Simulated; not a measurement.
input.yaml:

```yaml
crystal:
  lattice:
    - [4.1836477174, 0.0, 0.0]
    - [0.0, 4.1836477174, 0.0]
    - [0.0, 0.0, 4.1836477174]
  atoms:
    - { symbol: Ac, position: [0.0, 0.0, 0.0] }
    - { symbol: Bi, position: [0.5, 0.5, 0.5] }
basis:
  ecutwfc: 600
  ecutrho_ratio: 5
kpoints:
  mp_grid: { grid: [8, 8, 8] }
hamiltonian:
  xc: pbe
scf:
  occupations: { method: gaussian, width: 0.05 }
output:
  forces: true
  stress: true
  eigenvalues: true
```

The cell came from substitution into a structure type; no database entry of this phase was matched, which doesn't show that none exists.

Problem. Predict the main results.

Solution. Pressure 0.0 GPa, gap on the mesh zero (metallic) (PBE, scalar-relativistic).

What the program printed, in part:

```
Pseudopotentials: kind: paw
Pseudopotential: Ac, paw, valence charge 21, recommended cutoff 590 eV (normal), Ac.paw
Pseudopotential: Bi, paw, valence charge 15, recommended cutoff 420 eV (normal), Bi.paw
Crystal: 2 atoms, lattice volume = 73.226 Å³
Basis set: ecut = 600 eV, 2469 PW (Γ), exchange–correlation on 80×80×80 points (8 copies of the dense FFT grid, shifted against one another)
Bands: 22, of which v1, the nominal top of the filled ones, is band 18 counted from 1 (17 counted from 0)
Symmetry: 48 space group operations
Space group: Pm-3m (ITA 221), of the structure as read, at distance tolerance 4.2e-5 Å
k-points: 35 of 512
Initial density: superposition of atomic densities (chi_scale 0.1, normalization cell, long waves kept (reshape's long-wave potential 0.00 eV rms))
Initial wavefunctions: pseudopotential atomic-orbital guess
Functional: x = pbe(κ = 0.804, μ = 0.21951), c = pbe(β = 0.06672)
```

SCF trace (energy estimate counted from the last row):
| iteration | ΔE (eV) | density residual (eV) |
| --- | --- | --- |
| 1 | -0.923 | 3.02e0 |
| 2 | -0.028 | 1.39e-1 |
| 3 | -2.6e-04 | 3.24e-2 |
| 4 | 3.8e-04 | 1.40e-3 |
| 5 | 2.3e-05 | 1.56e-5 |
| 6 | 0.000 | 1.07e-6 |
| 7 | 0.000 | 7.09e-8 |

```
SCF 1 converged in 7 iterations: F = -28432.726514 eV  dr2 = 7.09e-8
SCF converged after 7 iterations
Free energy (F): -28432.726514 eV
E sigma→0 (E₀):  -28432.725803 eV
Entropy (-TS):   -0.001421 eV (-0.711 meV/atom)
Fermi energy:    12.699563 eV
--- Forces (eV/Å), atoms counted from 1 ---
  atom   1  Ac     0.00000000     0.00000000     0.00000000
  atom   2  Bi     0.00000000     0.00000000     0.00000000
--- Stress (GPa, compression-positive) ---
        0.000536       0.000000       0.000000
        0.000000       0.000536       0.000000
        0.000000       0.000000       0.000536
  P = ⅓ Tr σ = 0.0005 GPa (0.005 kbar)
```

No spin–orbit coupling, a notable omission for heavy elements.

Time and hardware: the PBE single point behind this (2 atoms in its input) needed 2.3 s of wall time on 2 threads (processor not recorded). The program was a development build.
